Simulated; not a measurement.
# CdSe with arsenic replacing Se: which input changes reach the field gradients?

Cell: a supercell of CdSe (wurtzite type, P6_3mc) built from a COD entry (the entry's cell lengths or inner coordinates differ somewhat from later room-temperature determinations), with all atoms left at the host's positions.

```cif
data_Cd16AsSe15
_symmetry_space_group_name_H-M 'P3m1'
_symmetry_Int_Tables_number 156
_cell_length_a 8.6000
_cell_length_b 8.6000
_cell_length_c 14.0400
_cell_angle_alpha 90.000
_cell_angle_beta 90.000
_cell_angle_gamma 120.000
loop_
_atom_site_label
_atom_site_type_symbol
_atom_site_symmetry_multiplicity
_atom_site_Wyckoff_symbol
_atom_site_fract_x
_atom_site_fract_y
_atom_site_fract_z
Cd1 Cd 1 a 0.0000 0.0000 0.0000
Cd2 Cd 1 a 0.0000 0.0000 0.5000
Cd3 Cd 3 d 0.0000 0.5000 0.0000
Cd4 Cd 3 d 0.0000 0.5000 0.5000
Cd9 Cd 3 d 0.1667 0.8333 0.2500
Cd10 Cd 3 d 0.1667 0.8333 0.7500
Cd15 Cd 1 c 0.6667 0.3333 0.2500
Cd16 Cd 1 c 0.6667 0.3333 0.7500
As As 1 a 0.0000 0.0000 0.1925
Se18 Se 1 a 0.0000 0.0000 0.6925
Se19 Se 3 d 0.0000 0.5000 0.1925
Se20 Se 3 d 0.0000 0.5000 0.6925
Se25 Se 3 d 0.1667 0.8333 0.4425
Se26 Se 3 d 0.1667 0.8333 0.9425
Se31 Se 1 c 0.6667 0.3333 0.4425
Se32 Se 1 c 0.6667 0.3333 0.9425
```

One atom of each set is listed.

Reference run. Level of theory: DFT, PBE, plane waves and PAW, scalar-relativistic, 420 eV cutoff, Γ-centred 3×3×2 k-points, Fermi–Dirac smearing 0.01 eV, cell charge -1.

It gives V_zz (10²¹ V/m²) As 0.16 (η 0.00), Cd9 -5.95 (η 0.97), Se25 -4.43 (η 0.10), among others. Each of these runs changes the input as listed (caps on SCF iterations aside):

A. scf.eigensolver.kind: not typed → davidson; scf.n_extra_bands: not typed → 16; hamiltonian.pseudopotentials: {kind: paw} → {kind: paw, source: jth}
B. hamiltonian.xc: pbe → revpbe; scf.mixing.algorithm: not typed → msr1; scf.mixing.beta: not typed → 0.5

Task: How does each run end, and how far do the gradients move?

Result: 

| run | As V_zz (η) | Cd9 V_zz (η) | Se25 V_zz (η) | largest change of a gradient tensor, all atoms | note |
| --- | --- | --- | --- | --- | --- |
| A | – | – | – | – | refused: no pseudopotential record for Cd at <dir> Nothing was run. |
| B | 0.94 (0.00) | -6.32 (0.95) | -4.52 (0.11) | 0.78 | converged; another functional |

Run B moves a gradient tensor by up to 0.78, on As (V_zz from 0.16 to 0.94); against its own size the tensor moves most on Se19 among sites above 0.3 (by 0.47, V_zz from -3.44 to -3.91).

In run B the shift comes from hamiltonian.xc: the other keys steer the path to self-consistency or leave the density as it is.

On the reference run: The run isn't spin-polarised, and a state with spin may lie lower. The defect repeats with the cell of 32 atoms, so it feels its images: sites between two images don't show the values beside a lone defect, and zeros or small values of η there can come from the images' arrangement. Cd and Se carry a gradient in the pure host already, so the values there aren't the defect's effect alone. A uniform background compensates the cell's charge. The defect cell has no gap above 0.1 eV on its mesh, so the values can hang on the smearing and the k-mesh. Without spin–orbit coupling (the program notes it for Cd) the gradients can shift by some per cent, and by up to a factor of two, as the program warns. The neighbours have not yet relaxed around the defect (largest force 1.1 eV/Å), so a real crystal will differ.
